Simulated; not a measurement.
Relaxed-ion elastic tensor of SnO₂ (rutile, space group No. 136) in GPa (Voigt order), plane-wave PAW PBEsol; density 6.85 g/cm³, 12.17 Å³ per atom.

|  | 1 | 2 | 3 | 4 | 5 | 6 |
|---|---|---|---|---|---|---|
| 1 | 229 | 161 | 143 | 0.0 | 0.0 | 0.0 |
| 2 | 161 | 229 | 143 | 0.0 | 0.0 | 0.0 |
| 3 | 143 | 143 | 404 | 0.0 | 0.0 | 0.0 |
| 4 | 0.0 | 0.0 | 0.0 | 89.4 | 0.0 | 0.0 |
| 5 | 0.0 | 0.0 | 0.0 | 0.0 | 89.4 | 0.0 |
| 6 | 0.0 | 0.0 | 0.0 | 0.0 | 0.0 | 191 |

Problem. Is the crystal mechanically stable?

Solution. Yes: the smallest eigenvalue of C is 68.5 GPa.

Problem. Work out the Voigt, Reuss and Hill averages.

Solution. K_V = 195, K_R = 186, K_H = 191; G_V = 102, G_R = 74.8, G_H = 88.2 GPa.

Problem. Give Young's modulus, Poisson's ratio, Pugh's ratio and the universal anisotropy index.

Solution. E = 9KG/(3K + G) = 229 GPa; ν = 0.30; K/G = 2.16 (ductile by the Pugh limit of 1.75); A_U = 5G_V/G_R + K_V/K_R − 6 = 1.84.

Problem. Estimate the sound speeds and the Debye temperature.

Solution. v_l = √((K + 4G/3)/ρ) = 6710 m/s, v_t = √(G/ρ) = 3590 m/s, mean 4010 m/s; Θ = (h/k)(3n/4πV)^(1/3) v_m = 519 K.

Problem. Solve the Christoffel equation for the three sound speeds along x, y, z.

Solution. Eigenvalues of C_ijkl n_j n_l equal ρv². In km/s, slowest first: x 3.61, 5.28, 5.78; y 3.61, 5.28, 5.78; z 3.61, 3.61, 7.67.

Problem. How much does each axis shrink under pressure?

Solution. Linear compressibilities β_i = Σ_j S_ij (j = 1 to 3): x 2.2, y 2.2, z 0.89 per TPa.

Space group P4_2/mnm (rutile). Symmetry was held in the PBEsol relaxation. Scalar-relativistic: spin–orbit coupling is off unless named, which matters more the heavier the elements.

Potentials: the earlier of the program's two PAW sets. The files were generated under PBE; for other functionals the program regenerates the frozen cores, and for LDA and PBEsol the local potential too.
